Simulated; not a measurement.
NaSnN:
```
NaSnN
1.0
    3.33150     0.00000     0.00000
   -1.66575     2.88516     0.00000
    0.00000     0.00000    10.88102
Sn Na N
2 2 2
Direct
  0.00000   0.00000   0.00114
  0.00000   0.00000   0.50114
  0.33333   0.66667   0.24440
  0.66667   0.33333   0.74440
  0.66667   0.33333   0.09910
  0.33333   0.66667   0.59910
```

The unnamed program at the r²SCAN level (PAW) gives a gap of 1.47 eV without spin–orbit coupling, maximum on the K–Γ line, 53 % of the way from K, minimum at Γ.

Task: What happens when spin–orbit coupling is switched on?

Result: The gap decreases by 0.01 eV, to 1.46 eV; maximum on the K–Γ line, 52 % of the way from K, minimum at Γ.

Space group P6_3mc. The workflow started from an entry of the Crystallography Open Database (COD, 220 K). Whether it is the stable phase at ambient conditions was not checked. Symmetry was held in the r²SCAN relaxation; whether a distortion lowers the energy is not shown.

Potentials: the later of the program's two PAW sets.
